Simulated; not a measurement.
AlRh (CsCl type), relaxed with LDA (plane waves, PAW): a = b = c = 2.948 Å, α = β = γ = 90.00°.

```
Item                                  Value
------------------------------------  -----
ΔH_f (eV/atom)                        -1.11
B₀ by P(V) fit (GPa)                    225
K_Hill (GPa)                            225
G_Hill (GPa)                            108
highest Γ mode, no LO–TO term (cm⁻¹)    293
Θ_D (K)                                 510
```

**Question.** The same phase is relaxed and computed with r²SCAN in the same code. What are the cell and these values now?

**Answer.** a = b = c = 2.9774 Å, α = β = γ = 90.00°.

- ΔH_f (eV/atom): -1.17
- B₀ by P(V) fit (GPa): 214
- K_Hill (GPa): 214
- G_Hill (GPa): 111
- highest Γ mode, no LO–TO term (cm⁻¹): 290
- Θ_D (K): 517

Standing as an ambient phase not checked: AlRh, CsCl type. Perhaps ordered models of mixed-site phases: AlRh, CsCl type. All cells were relaxed under the symmetry of their starts (and spin orders); stability against distortions was not tested throughout. Rows with no word on spin ran without spin polarisation. Spin–orbit coupling is left out wherever it is not named.

Potentials: the later of the program's two PAW sets.

The program is a plane-wave DFT code.

Formation energies count from the lowest solids of the elements computed at the same level, not from gases.
